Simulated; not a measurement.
**Which starts lead to the lowest Pr₂TeO₂ cell?**

All numbers below come from DFT PBE, scalar-relativistic, plane waves, PAW, and for the lanthanide a 4f-in-core norm-conserving potential. The screen uses 660 eV, coarse Γ-centred meshes (up to 0.6 Å⁻¹ on the start cell), Gaussian smearing of 0.15 eV, tolerances of 0.08 eV/Å and 0.8 GPa and 16 steps at most, with the symmetry of each start kept. No spin polarisation. Energies are free energies per atom, good to about 0.1 eV/atom between metallic cells, end volumes are rough, and groups of ends are read at 0.1 Å.

The candidates are structure types from databases with the species swapped and random cells on Wyckoff sites, with guessed sizes.

```
 #                made from                           sites  V start (Å³/atom)
 1      random sites (Immm)          Pr 4h; Te 2d; O 2c, 2a               24.1
 2      Pr2SbO2 cell (C2/m)              Pr 4i; Te 2a; O 4h               22.9
 3      random sites (C2/m)              Pr 4e; Te 2c; O 4i               23.2
 4     Lu2InNi2 cell (Cmmm)              Pr 4j; Te 2a; O 4i               22.9
 5   Yb2InPd2 cell (P4/mbm)              Pr 4h; Te 2a; O 4g               24.5
 6   RbCo2Se2 cell (I4/mmm)              Pr 4d; Te 2a; O 4e               20.0
 7       WCl2O2 cell (Pmm2)          Pr 2h; Te 1c; O 1a, 1c               29.9
 8   Dy2NiAs2 cell (P6_3mc)      Pr 2b, 2b; Te 2a; O 2b, 2a               21.4
 9      random sites (P3m1)      Pr 1a, 1b; Te 1a; O 1b, 1b               25.8
10     random sites (P-3m1)              Pr 2c; Te 1a; O 2d               27.0
11      random sites (Immm)          Pr 2c, 2a; Te 2d; O 4j               23.6
12     random sites (P-6m2)  Pr 1c, 3k; Te 1b, 1f; O 3k, 1e               27.2
13      Bi2TeO2 cell (Fmm2)              Pr 8c; Te 4a; O 8b               19.8
14   SmGe2Rh2 cell (I4/mmm)              Pr 4e; Te 2a; O 4d               21.4
15  random sites (I4_1/amd)              Pr 8c; Te 4b; O 8d               22.8
16    random sites (P4_2mc)              Pr 4e; Te 2b; O 4d               24.3
17    random sites (P4/nmm)          Pr 2a, 2b; Te 2c; O 4f               23.4
18  random sites (I4_1/amd)              Pr 8d; Te 4a; O 8c               21.6
19        random sites (C2)          Pr 4c; Te 2a; O 2b, 2b               23.5
20     random sites (P-4m2)              Pr 2g; Te 1d; O 2f               23.9
```

Q: Rank the ends, and say which starts fall together.

A: The lowest end has space group I4/mmm (No. 139) and 22.0 Å³/atom; candidates 2, 13, 14 and 19 all fall into it. The lowest start before relaxing, candidate 2, is one of them.

```
 #  E start (eV/atom)  E end (eV/atom)  end group  V end (Å³/atom)       finished  same end as
14               0.91             0.00     I4/mmm             22.0            yes            -
13               0.09             0.02     I4/mmm             22.2            yes           14
19               3.25             0.03     I4/mmm             22.1            yes           14
 2               0.04             0.03       C2/m             22.1            yes           14
 8               1.61             0.34     P6_3mc             21.6            yes            -
 3               2.24             0.47       C2/m             26.2  stopped early            -
 6               2.20             0.51     I4/mmm             23.8            yes            -
 4               1.28             0.61       Cmmm             19.6            yes            -
10               2.51             0.70      P-3m1             28.8            yes            -
 5               1.49             0.76     P4/mbm             19.1            yes            -
20               1.78             0.86      P-4m2             33.7  stopped early            -
 9               4.36             0.89       P3m1             25.5  stopped early            -
17               8.40             1.34     P4/nmm             38.8            yes            -
18               2.07             1.48   I4_1/amd             34.0            yes            -
15               2.53             1.48   I4_1/amd             33.4            yes           18
 1               2.28             1.49       Immm             22.4            yes            -
16              12.65             1.95     P4_2mc             66.6  stopped early            -
11               2.27             2.01     I4/mmm             26.8            yes            -
 7               3.35             2.11       Pmm2             32.6  stopped early            -
12              10.73             2.61      P-6m2             28.9  stopped early            -
```

Energies count from the lowest end; groups are read at 0.1 Å. Cells stopped early, at the step cap or the time limit, are upper bounds. Ends are matched loosely, so a merged end can be a slightly distorted copy, and ends listed apart can be strained forms of one structure.

These runs have no spin–orbit coupling, which can matter for Te. The runs shown took about 34 CPU minutes on Intel(R) Xeon(R) Platinum 8375C CPU @ 2.90GHz (Ice Lake), a shared host. Some structure types and database cells were kept out of the candidates from the start, so a known form may be missing.

The lanthanide is trivalent by construction, without f bands, f moments or other valences.
